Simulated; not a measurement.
Relaxed-ion elastic tensor of ZnGeN₂ in space group Pna2_1 (No. 33; N on 4a, Zn on 4a, Ge on 4a, N on 4a) in GPa (Voigt order), PBEsol (plane waves, PAW); density 6.09 g/cm³, 11.32 Å³ per atom.

```
 320   126  89.2   0.0   0.0   0.0
 126   313  95.2   0.0   0.0   0.0
89.2  95.2   368   0.0   0.0   0.0
 0.0   0.0   0.0  87.7   0.0   0.0
 0.0   0.0   0.0   0.0  79.8   0.0
 0.0   0.0   0.0   0.0   0.0   100
```

Q: Is the crystal mechanically stable?

A: Yes: the smallest eigenvalue of C is 79.8 GPa.

Q: Work out the Voigt, Reuss and Hill averages.

A: K_V = 180, K_R = 180, K_H = 180; G_V = 99.7, G_R = 96.5, G_H = 98.1 GPa.

Q: Give Young's modulus, Poisson's ratio, Pugh's ratio and the universal anisotropy index.

A: E = 9KG/(3K + G) = 249 GPa; ν = 0.27; K/G = 1.84 (near the Pugh limit of 1.75, no verdict); A_U = 5G_V/G_R + K_V/K_R − 6 = 0.16.

Q: Estimate the sound speeds and the Debye temperature.

A: v_l = √((K + 4G/3)/ρ) = 7150 m/s, v_t = √(G/ρ) = 4010 m/s, mean 4470 m/s; Θ = (h/k)(3n/4πV)^(1/3) v_m = 592 K.

Q: How much does each axis shrink under pressure?

A: Linear compressibilities β_i = Σ_j S_ij (j = 1 to 3): x 1.9, y 1.9, z 1.8 per TPa.

The cell was relaxed with PBEsol under the symmetry of its start.

Potentials: the later of the program's two PAW sets.
